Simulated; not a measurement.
A trial cell of Cs2Sb, before relaxation:

```cif
data_structure
_symmetry_space_group_name_H-M 'P6/mmm'
_symmetry_Int_Tables_number 191
_cell_length_a 6.7733
_cell_length_b 6.7733
_cell_length_c 4.3076
_cell_angle_alpha 90.000
_cell_angle_beta 90.000
_cell_angle_gamma 120.000
_cell_volume 171.15
loop_
_atom_site_label
_atom_site_type_symbol
_atom_site_symmetry_multiplicity
_atom_site_Wyckoff_symbol
_atom_site_fract_x
_atom_site_fract_y
_atom_site_fract_z
_atom_site_occupancy
Cs1 Cs 2 c 0.33333 0.66667 0.00000 1
Sb1 Sb 1 b 0.00000 0.00000 0.50000 1
```

The calculation used an electronic-structure code, DFT PBE, scalar-relativistic, plane waves, PAW. Cutoff 420 eV, Gaussian smearing, Γ-centred meshes. Cell and atoms relax first on a coarse mesh and then on a finer one. In between, the cell is made exact in the group found at 0.06 Å. In metals the finer mesh still leaves noise of several meV/atom or more. The steps can't lower the symmetry of their start. No spin polarisation.

A guess keeps its type if space group and coordination stay and the shape of the cell changes little (axis ratios within about 15 %, angles within 6°); the volume may change.

Question: Will the relaxed cell still be of the starting type?

Answer: It keeps its type. The symmetry stays P6/mmm (No. 191). The volume per atom shrinks by 21.6 %, from 57.0 to 44.8 Å³. The shortest distance goes from 3.91 Å (Cs–Cs) to 3.69 Å (Cs–Cs). The ratio c/a of the conventional cell changes by a factor of 0.94. Counting neighbours within 15 % of an atom's shortest distance, the start has Cs 11, Sb 14 and the end Cs 11, Sb 14.

The last run used a 12×12×12 mesh for its 3-atom cell and Gaussian smearing of 0.10 eV. Spin–orbit coupling, which can matter for Sb, is left out. A structure relaxed within its symmetry needn't be a true minimum.

Wall times with 3 atoms in the input, where recorded: PBE single point, 3.1 s; PBE cell relaxation (2 runs), 12 s to 2.2 min each. They ran on one thread of Arm Neoverse V1. Launch command: `dft run input.yaml --threads 1 --pin off --max-ram 2048MiB --backend cpu --events-out ev --progress --plain --runs-dir out`. The times give a sense of scale, and aren't a controlled comparison. The hosts were shared with other jobs. The program was a development build.
